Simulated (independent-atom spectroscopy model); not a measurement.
# X-ray reflectivity of HfO₂ / BN / InP / InSb / Si

Calculated: specular X-ray reflectivity by Parratt recursion with Névot-Croce roughness and Henke factors; no beam divergence or background; θ is the grazing angle of incidence, not 2θ. Photon energy 17479.3 eV; layers from the top.

```
layer  density (g/cm³)  thickness (nm)  roughness of its top (nm)
 HfO₂             9.28            9.87                        0.8
   BN             2.06            5.56                        0.7
  InP              4.6            1.59                       0.16
 InSb             5.41            2.62                       0.21
   Si             2.33       substrate                       0.76
```

(θ (°), log₁₀ R): (0.070, -0.03), (0.090, -0.04), (0.110, -0.06), (0.130, -0.09), (0.150, -0.17), (0.170, -0.25), (0.190, -0.33), (0.210, -0.49), (0.230, -0.84), (0.250, -1.65), (0.270, -3.10), (0.290, -1.93), (0.310, -1.87), (0.330, -2.09), (0.350, -2.29), (0.370, -2.27), (0.390, -2.30), (0.410, -2.50), (0.430, -2.99), (0.450, -4.24), (0.470, -3.88), (0.490, -3.30), (0.510, -3.14), (0.530, -3.12), (0.550, -3.16), (0.570, -3.28), (0.590, -3.54), (0.610, -4.04), (0.630, -4.99), (0.650, -4.53), (0.670, -4.16), (0.690, -4.15), (0.710, -4.40), (0.730, -4.90), (0.750, -5.11), (0.770, -4.76), (0.790, -4.62), (0.810, -4.69), (0.830, -4.93), (0.850, -5.25), (0.870, -5.29), (0.890, -5.06), (0.910, -4.90), (0.930, -4.87), (0.950, -4.94), (0.970, -5.11), (0.990, -5.35), (1.010, -5.54), (1.030, -5.54), (1.050, -5.47)

The reflectivity stays below one half from 0.19° on. Away from its ends the grid shows 6 minima deeper than 0.02 in log₁₀ R, and log₁₀ R is -5.5 at 1.05°.
